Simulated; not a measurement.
RbCl:
```cif
data_Cl4Rb4
_chemical_formula_sum 'Rb4 Cl4'
_space_group_name_H-M_alt 'Fm-3m'
_space_group_IT_number 225
_space_group_name_Hall '-F 4 2 3'
_cell_length_a 6.61448
_cell_length_b 6.61448
_cell_length_c 6.61448
_cell_angle_alpha 90.000
_cell_angle_beta 90.000
_cell_angle_gamma 90.000
loop_
_atom_site_label
_atom_site_type_symbol
_atom_site_symmetry_multiplicity
_atom_site_Wyckoff_symbol
_atom_site_fract_x
_atom_site_fract_y
_atom_site_fract_z
_atom_site_occupancy
Rb1 Rb 4 a 0.00000 0.00000 0.00000 1
Cl1 Cl 4 b 0.50000 0.50000 0.50000 1
```
(The calculation used a cell of 2 atoms; values per cell refer to that cell.)

Relaxed with r²SCAN.

Question: Which orbitals make up the states near the band edges in plane-wave PAW r²SCAN?

Answer: Top 1 eV of the valence band: Cl 3p 96 %. Bottom 1 eV of the conduction band: Rb 5s 78 %, Cl 3s 13 %. Projections are on Löwdin-orthogonalised atomic valence shells; empty p or d shells of many metals are not among them.

Question: Tabulate the density of states.

Answer: States/eV per cell of 2 atoms, in 0.25 eV bins, energy from the valence-band maximum.

| E (eV) | total | Cl 3p | Rb 5s | Cl 3s |
|---|---|---|---|---|
| -7.85 | 0.00 | 0.00 | 0.00 | 0.00 |
| -7.60 | 0.00 | 0.00 | 0.00 | 0.00 |
| -7.35 | 0.00 | 0.00 | 0.00 | 0.00 |
| -7.10 | 0.00 | 0.00 | 0.00 | 0.00 |
| -6.85 | 0.00 | 0.00 | 0.00 | 0.00 |
| -6.60 | 0.00 | 0.00 | 0.00 | 0.00 |
| -6.35 | 0.00 | 0.00 | 0.00 | 0.00 |
| -6.10 | 0.00 | 0.00 | 0.00 | 0.00 |
| -5.85 | 0.00 | 0.00 | 0.00 | 0.00 |
| -5.60 | 0.00 | 0.00 | 0.00 | 0.00 |
| -5.35 | 0.00 | 0.00 | 0.00 | 0.00 |
| -5.10 | 0.00 | 0.00 | 0.00 | 0.00 |
| -4.85 | 0.00 | 0.00 | 0.00 | 0.00 |
| -4.60 | 0.00 | 0.00 | 0.00 | 0.00 |
| -4.35 | 0.00 | 0.00 | 0.00 | 0.00 |
| -4.10 | 0.00 | 0.00 | 0.00 | 0.00 |
| -3.85 | 0.00 | 0.00 | 0.00 | 0.00 |
| -3.60 | 0.00 | 0.00 | 0.00 | 0.00 |
| -3.35 | 0.00 | 0.00 | 0.00 | 0.00 |
| -3.10 | 0.00 | 0.00 | 0.00 | 0.00 |
| -2.85 | 0.00 | 0.00 | 0.00 | 0.00 |
| -2.60 | 0.00 | 0.00 | 0.00 | 0.00 |
| -2.35 | 0.00 | 0.00 | 0.00 | 0.00 |
| -2.10 | 0.00 | 0.00 | 0.00 | 0.00 |
| -1.85 | 0.00 | 0.00 | 0.00 | 0.00 |
| -1.60 | 0.00 | 0.00 | 0.00 | 0.00 |
| -1.35 | 0.00 | 0.00 | 0.00 | 0.00 |
| -1.10 | 0.00 | 0.00 | 0.00 | 0.00 |
| -0.85 | 0.34 | 0.30 | 0.04 | 0.00 |
| -0.60 | 5.09 | 4.64 | 0.36 | 0.01 |
| -0.35 | 10.44 | 10.13 | 0.09 | 0.00 |
| -0.10 | 8.13 | 7.97 | 0.01 | 0.00 |
| 0.15 | 0.00 | 0.00 | 0.00 | 0.00 |
| 0.40 | 0.00 | 0.00 | 0.00 | 0.00 |
| 0.65 | 0.00 | 0.00 | 0.00 | 0.00 |
| 0.90 | 0.00 | 0.00 | 0.00 | 0.00 |
| 1.15 | 0.00 | 0.00 | 0.00 | 0.00 |
| 1.40 | 0.00 | 0.00 | 0.00 | 0.00 |
| 1.65 | 0.00 | 0.00 | 0.00 | 0.00 |
| 1.90 | 0.00 | 0.00 | 0.00 | 0.00 |
| 2.15 | 0.00 | 0.00 | 0.00 | 0.00 |
| 2.40 | 0.00 | 0.00 | 0.00 | 0.00 |
| 2.65 | 0.00 | 0.00 | 0.00 | 0.00 |
| 2.90 | 0.00 | 0.00 | 0.00 | 0.00 |
| 3.15 | 0.00 | 0.00 | 0.00 | 0.00 |
| 3.40 | 0.00 | 0.00 | 0.00 | 0.00 |
| 3.65 | 0.00 | 0.00 | 0.00 | 0.00 |
| 3.90 | 0.00 | 0.00 | 0.00 | 0.00 |
| 4.15 | 0.00 | 0.00 | 0.00 | 0.00 |
| 4.40 | 0.00 | 0.00 | 0.00 | 0.00 |
| 4.65 | 0.00 | 0.00 | 0.00 | 0.00 |
| 4.90 | 0.00 | 0.00 | 0.00 | 0.00 |
| 5.15 | 0.00 | 0.00 | 0.00 | 0.00 |
| 5.40 | 0.00 | 0.00 | 0.00 | 0.00 |
| 5.65 | 0.03 | 0.00 | 0.02 | 0.00 |
| 5.90 | 0.09 | 0.00 | 0.07 | 0.01 |
| 6.15 | 0.14 | 0.01 | 0.11 | 0.02 |
| 6.40 | 0.19 | 0.01 | 0.15 | 0.02 |
| 6.65 | 0.28 | 0.01 | 0.19 | 0.03 |
| 6.90 | 0.69 | 0.02 | 0.25 | 0.03 |
| 7.15 | 1.06 | 0.03 | 0.33 | 0.03 |
| 7.40 | 1.30 | 0.04 | 0.39 | 0.03 |
| 7.65 | 1.80 | 0.04 | 0.48 | 0.03 |
| 7.90 | 2.89 | 0.07 | 0.74 | 0.03 |
| 8.15 | 3.22 | 0.08 | 0.77 | 0.03 |
| 8.40 | 2.68 | 0.12 | 1.06 | 0.02 |
| 8.65 | 1.00 | 0.02 | 0.39 | 0.01 |
| 8.90 | 0.82 | 0.01 | 0.24 | 0.01 |
| 9.15 | 0.62 | 0.00 | 0.06 | 0.00 |
| 9.40 | 0.56 | 0.00 | 0.00 | 0.00 |
| 9.65 | 0.85 | 0.00 | 0.08 | 0.00 |
| 9.90 | 1.71 | 0.01 | 0.14 | 0.00 |
| 10.15 | 3.45 | 0.01 | 0.22 | 0.00 |
| 10.40 | 4.04 | 0.02 | 0.13 | 0.00 |

The r²SCAN relaxation kept the symmetry of its start; phonons on a q-mesh show no instability. Scalar-relativistic: spin–orbit coupling is off unless named, which matters more the heavier the elements.

Potentials: the later of the program's two PAW sets.
